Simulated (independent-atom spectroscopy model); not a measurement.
Fe₇Ni₅P₄: electron backscattering and penetration

Material: Fe₇Ni₅P₄, density 7.545 g/cm³ (from a DFT-relaxed cell). Monte Carlo simulation with 6000 electron tracks, free-atom Dirac elastic cross sections and the Joy-Luo stopping power; no straggling, secondaries or channelling.

Beam tilt 45° from the normal.

```tsv
beam (keV)	backscatter coefficient	mean exit energy / beam energy	depth holding 99 % of tracks (nm)	median deposition depth (nm)	radius holding 90 % of exits (nm)
2	0.37	0.70	28	7.6	17
15	0.38	0.71	660	190	440
20	0.38	0.72	1100	320	700
```

Run: 1.2 s of CPU time on 1 thread of Intel(R) Xeon(R) Processor @ 2.60GHz (shared host), peak memory 0.87 GiB.
